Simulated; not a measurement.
Question: Each is relaxed and computed with LDA in a plane-wave PAW code. Which is the only metal?
(A) Ti5Si, R32 (Ti on 6c, Ti on 9d, Si on 3b)
(B) SiO2, rutile
(C) BaTiO3, R3m (Ba on 3a, Ti on 3a, O on 9b)
(D) Si3N4, Fd-3m (Si on 16c, Si on 8b, N on 32e)

Answer: A, Ti5Si, R32 (Ti on 6c, Ti on 9d, Si on 3b). Ti5Si: metal; Si3N4: gap 3.36 eV (indirect); BaTiO3: gap 2.15 eV (indirect); SiO2: gap 5.81 eV (direct). Not the usual ambient phase: Si3N4, Fd-3m (the high-pressure spinel); BaTiO3, R3m (Ba on 3a, Ti on 3a, O on 9b); SiO2, rutile. Standing as an ambient phase not checked: Ti5Si, R32 (Ti on 6c, Ti on 9d, Si on 3b). All cells were relaxed under the symmetry of their starts (and spin orders); stability against distortions was not tested throughout. Rows with no word on spin ran without spin polarisation. Spin–orbit coupling is left out wherever it is not named.

Potentials: the later of the program's two PAW sets.
